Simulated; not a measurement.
Pressure against volume in LiPb

The cell was relaxed from a distorted copy of a database structure.

These are results of DFT PBE, scalar-relativistic, plane waves, PAW, not measurements. Settings of the last relaxation (4-atom cell): 420 eV, 10×14×10 k points, Gaussian smearing of 0.10 eV, no spin polarisation.

```
Li Pb
1.0
     3.57125    0.00000    0.00000
     0.00000    3.57125    0.00000
     0.00000    0.00000    3.57125
Li Pb
1 1
Direct
  0.50000 0.50000 0.50000
  0.00000 0.00000 0.00000
```

The cell was set to several volumes, with shape and atoms relaxed at each where symmetry leaves them free. Pressure is positive in compression, and energies count from the lowest row. No row has a gap on its mesh.

| row | V (Å³/atom) | P (GPa) | ΔE (meV/atom) |
| --- | --- | --- | --- |
| 1 | 20.041 | 5.45 | 41.4 |
| 2 | 20.724 | ? | ? |
| 3 | 21.407 | 2.29 | 9.3 |
| 4 | 22.090 | 1.07 | 2.3 |
| 5 | 22.774 | 0.03 | 0.0 |
| 6 | 23.457 | -0.85 | 1.8 |
| 7 | 24.140 | -1.61 | 7.1 |
| 8 | 25.051 | -2.44 | 18.7 |

Question: Find B = −V·ΔP/ΔV from rows 4 and 6 and from rows 1 and 3, and from the two its slope B′ and its value B0 at zero pressure.

Answer: Rows 4 and 6 give −(22.090 + 23.457)/2 × (-0.85 − (1.07))/(23.457 − 22.090) = 32.0 GPa at a mean pressure of 0.11 GPa. Rows 1 and 3 give −(20.041 + 21.407)/2 × (2.29 − (5.45))/(21.407 − 20.041) = 47.9 GPa at a mean pressure of 3.87 GPa. So B′ = (47.9 − 32.0)/(3.87 − (0.11)) = 4.23 and B0 = 32.0 − 4.23 × (0.11) = 31.5 GPa. A third-order Birch–Murnaghan fit to all the energies gives B0 = 31.7 GPa and B′ = 4.4.

Question: Estimate the pressure and energy of row 2.

Answer: From row 5, V0 = 22.774 × (1 + (0.03)/31.5) = 22.796 Å³/atom. Murnaghan's form P = (B0/B′)·[(V0/V)^B′ − 1] gives (31.5/4.23) × [(22.796/20.724)^4.23 − 1] = 3.70 GPa; the computed pressure is 3.74 GPa, so the estimate is off by -0.04 GPa. The work of compression from row 3, with the mean of the two pressures, gives ΔE = 9.3 + (3.70 + 2.29)/2 × (21.407 − 20.724)/160.2 × 1000 = 22.1 meV/atom (1 eV/Å³ = 160.2 GPa); the computed value is 22.0 meV/atom.

The end has Pmma (No. 51) at a tolerance of 0.01 Å; the cell shown is made exact in the group found at 0.05 Å. Spin–orbit coupling, which can matter for Pb, is left out. All volumes keep the k mesh of the relaxed cell. A later test with randomly moved atoms ended 3 meV/atom higher, in P4/mmm at a loose tolerance, which is no clear verdict on its stability.

Wall times with 4 atoms in the input, where recorded: PBE fixed-volume relaxation (7 runs), 64 to 77 s each; PBE cell relaxation, 2.5 min. They ran on one thread of Arm Neoverse V1. Launch command: `dft run input.yaml --threads 1 --pin off --max-ram 2560MiB --backend cpu --events-out ev --progress --plain --runs-dir out`. This isn't a like-for-like benchmark. The hosts were shared, and the program was a development build.
